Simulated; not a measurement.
An input:

Input:
```yaml
crystal:
  lattice:
    - [0.0, 2.9615860778, 2.9615860778]
    - [2.9615860778, 0.0, 2.9615860778]
    - [2.9615860778, 2.9615860778, 0.0]
  atoms:
    - { symbol: Sr, position: [0.0, 0.0, 0.0] }
kpoints:
  mp_grid: { grid: [8, 8, 8] }
basis: { xc_grid: 2 }
hamiltonian:
  xc: pbesol
  pseudopotentials: { paw: { folder: ./paw }, kind: paw }
scf:
  occupations: { method: gaussian, width: 0.01 }
relax:
  f_tol: 0.01
  max_steps: 60
  cell: { stress_tol: 0.004 }
output: { eigenvalues: true }
```

**Question.** How many symmetry operations and irreducible k-points will the run report?

**Answer.** 48 operations, 29 of 512 k-points.

**Question.** With a cutoff of 420 eV, how many plane waves at Γ?

**Answer.** 965.

It took roughly 6 core-seconds on shared server cores.

Space group Fm-3m (fcc (Cu type)). The cell was relaxed with PBEsol under the symmetry of its start.

Potentials: the earlier of the program's two PAW sets. The files were generated under PBE; for other functionals the program regenerates the frozen cores, and for LDA and PBEsol the local potential too.

The program is a plane-wave DFT code.
